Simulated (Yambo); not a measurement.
Data:

```xyz
3
Lattice="-1.7734 1.7734 3.3399 1.7734 -1.7734 3.3399 1.7734 1.7734 -3.3399" Properties=species:S:1:pos:R:3 pbc="T T T"
O      0.0000     0.0000     2.5990
O      0.0000     0.0000     4.0807
Sr     0.0000     0.0000     0.0000
```

Workflow: PBEsol (Quantum ESPRESSO, PseudoDojo norm-conserving, 84 Ry, no spin-orbit coupling), then G0W0 in Yambo (6×6×6 Γ-centred k mesh, 80 bands and a 8 Ry block in the screening, 80 bands in G with the Bruneval-Gonze terminator, plasmon pole fitted at 27.2 eV).

Task: Give the PBEsol and G0W0 gaps between the band edges found on this mesh, and say where the edges lie.

Result: Edges: Z → Z. PBEsol: 2.77 eV; G0W0: 5.05 eV. Convergence of the G0W0 settings was not tested. 

Geometry strained from the cell relaxed with PBEsol, atoms relaxed again.
